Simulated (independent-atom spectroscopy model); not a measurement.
X-ray reflectivity of LiNbO₃ / TiSi₂ / Si

Simulated: specular X-ray reflectivity by Parratt recursion with Névot-Croce roughness and Henke factors; no beam divergence or background; θ is the grazing angle of incidence, not 2θ. Photon energy 10000 eV; layers from the top.

| layer | density (g/cm³) | thickness (nm) | roughness of its top (nm) |
| --- | --- | --- | --- |
| LiNbO₃ | 3.96 | 19.1 | 0.35 |
| TiSi₂ | 3.7 | 3.13 | 0.96 |
| Si | 2.33 | substrate | 0.43 |

```
θ (°)  log₁₀ R
 0.09    -0.01
 0.13    -0.02
 0.17    -0.03
 0.21    -0.11
 0.25    -0.73
 0.29    -1.47
 0.33    -1.39
 0.37    -2.06
 0.41    -2.30
 0.45    -2.09
 0.49    -2.42
 0.53    -3.04
 0.57    -2.73
 0.61    -2.71
 0.65    -3.15
 0.69    -3.47
 0.73    -3.15
 0.77    -3.21
 0.81    -3.70
 0.85    -3.80
 0.89    -3.51
 0.93    -3.63
 0.97    -4.13
 1.01    -4.09
 1.05    -3.85
 1.09    -4.00
 1.13    -4.48
 1.17    -4.37
 1.21    -4.16
 1.25    -4.33
 1.29    -4.79
 1.33    -4.63
 1.37    -4.45
 1.41    -4.64
 1.45    -5.07
 1.49    -4.89
 1.53    -4.72
 1.57    -4.93
 1.61    -5.33
 1.65    -5.13
```

The reflectivity stays below one half from 0.25° on. Away from its ends the grid shows 10 minima deeper than 0.02 in log₁₀ R, and log₁₀ R is -5.1 at 1.65°. Above the critical angle this step would barely resolve the fastest fringes.
